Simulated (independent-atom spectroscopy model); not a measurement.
# X-ray reflectivity of V / Ag / SnO₂ / GaN

Simulated: specular X-ray reflectivity by Parratt recursion with Névot-Croce roughness and Henke factors; no beam divergence or background; θ is the grazing angle of incidence, not 2θ. Photon energy 8047.8 eV; layers from the top.

```
layer  density (g/cm³)  thickness (nm)  roughness of its top (nm)
    V             5.62            8.89                       0.18
   Ag            10.15            20.1                       0.85
 SnO₂             6.15            16.4                       0.35
  GaN             6.15       substrate                        0.3
```

```csv
θ (°),log₁₀ R
0.07,-0.02
0.09,-0.02
0.11,-0.03
0.13,-0.03
0.15,-0.04
0.17,-0.05
0.19,-0.06
0.21,-0.06
0.23,-0.07
0.25,-0.09
0.27,-0.10
0.29,-0.12
0.31,-0.14
0.33,-0.18
0.35,-0.22
0.37,-0.30
0.39,-0.45
0.41,-0.72
0.43,-1.15
0.45,-1.31
0.47,-1.39
0.49,-1.68
0.51,-1.50
0.53,-1.27
0.55,-1.24
0.57,-1.37
0.59,-1.62
0.61,-1.90
0.63,-1.92
0.65,-1.79
0.67,-1.76
0.69,-1.90
0.71,-2.23
0.73,-2.89
0.75,-3.46
0.77,-2.92
0.79,-2.75
0.81,-2.85
0.83,-3.24
0.85,-4.49
0.87,-3.42
0.89,-2.82
0.91,-2.59
0.93,-2.56
0.95,-2.70
0.97,-3.00
0.99,-3.25
1.01,-3.08
1.03,-2.85
1.05,-2.73
1.07,-2.72
1.09,-2.82
1.11,-3.04
1.13,-3.44
1.15,-3.84
1.17,-3.55
1.19,-3.27
1.21,-3.19
1.23,-3.31
1.25,-3.64
```

The reflectivity stays below one half from 0.37° on. Away from its ends the grid shows 6 minima deeper than 0.02 in log₁₀ R, and log₁₀ R is -3.6 at 1.25°.
